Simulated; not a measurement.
Given:

AlN:
```cif
data_Al4N4
_chemical_formula_sum 'Al4 N4'
_space_group_name_H-M_alt 'Fm-3m'
_space_group_IT_number 225
_space_group_name_Hall '-F 4 2 3'
_cell_length_a 4.04453
_cell_length_b 4.04453
_cell_length_c 4.04453
_cell_angle_alpha 90.000
_cell_angle_beta 90.000
_cell_angle_gamma 90.000
loop_
_atom_site_label
_atom_site_type_symbol
_atom_site_symmetry_multiplicity
_atom_site_Wyckoff_symbol
_atom_site_fract_x
_atom_site_fract_y
_atom_site_fract_z
_atom_site_occupancy
Al1 Al 4 a 0.00000 0.00000 0.00000 1
N1 N 4 b 0.50000 0.50000 0.50000 1
```
(The calculation used a cell of 2 atoms; values per cell refer to that cell.)

This is the PBEsol-relaxed structure.

Question: All from PBEsol in a plane-wave PAW code, unless another level is named. Give the HSE06 gap on the PBEsol cell.

Answer: 6.03 eV.

Question: Next, the electron effective mass?

Answer: 0.33, 0.33, 0.58 mₑ (principal values).

Question: Predict the hole effective mass, band 1 of 3 at the edge.

Answer: 0.91 along [100], 6.1 along [110], 2.1 along [111] (mₑ).

This is a known high-pressure phase of the composition, computed here at zero pressure and temperature. The PBEsol relaxation kept the symmetry of its start; its stability against distortions is not shown here. The volume moved by -16 % from the start of the relaxation.

Potentials: the earlier of the program's two PAW sets. The files were generated under PBE; for other functionals the program regenerates the frozen cores, and for LDA and PBEsol the local potential too.
